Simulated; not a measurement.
## How far is this Co3Si5Ru2 from the hull?

These are results of DFT PBE, scalar-relativistic, plane waves, PAW, not measurements. Settings: cutoff 420 eV, Γ-centred meshes spaced at most about 0.3 Å⁻¹, and about 0.25 Å⁻¹ or finer for metals (2π included), Gaussian smearing. Cells run with spin keep no moment; the others have no spin polarisation.

Formation energies are uncorrected and refer to the elements' standard structures at the same level.

Temperature and zero-point effects are left out.

The competitors are the elements and 13 reference phases of this chemical system (from databases or known types, among them Co2Si, Co3Ru, Co3Si, Co4Ru, CoRu, CoSi, CoSi2, CoSi3), relaxed at the same level; other known phases may be missing.

The candidate was reached from: Ru/Co ordered on a cell of SiRu.

```yaml
crystal:
  lattice:
    - [2.89538, 0.00000, 0.00000]
    - [0.00000, 2.89538, 0.00000]
    - [0.00000, 0.00000, 13.77536]
  atoms:
    - { symbol: Co, position: [0.00000, 0.00000, 0.68988] }
    - { symbol: Co, position: [0.00000, 0.00000, 0.31012] }
    - { symbol: Co, position: [0.00000, 0.00000, 0.50000] }
    - { symbol: Si, position: [0.50000, 0.50000, 0.78478] }
    - { symbol: Si, position: [0.50000, 0.50000, 0.00000] }
    - { symbol: Si, position: [0.50000, 0.50000, 0.21522] }
    - { symbol: Si, position: [0.50000, 0.50000, 0.40510] }
    - { symbol: Si, position: [0.50000, 0.50000, 0.59490] }
    - { symbol: Ru, position: [0.00000, 0.00000, 0.89233] }
    - { symbol: Ru, position: [0.00000, 0.00000, 0.10766] }
```

Task: Into what would it decompose?

Result: Its formation energy is -0.474 eV/atom. The lowest competing mixture at this composition is this:

```csv
phase,space group,source,share of atoms,ΔE_f (eV/atom)
CoSi,P2_13 (No. 198),Materials Project,0.6000,-0.606
SiRu,P2_13 (No. 198),Materials Project,0.4000,-0.633
```

The mixture lies at -0.617 eV/atom, and the candidate lies 143 meV/atom above it. The candidate matches no cell in the subsets of the Crystallography Open Database and the Materials Project at hand. It is metastable at best. Checks: no imaginary mode at Γ (other wave vectors untested).
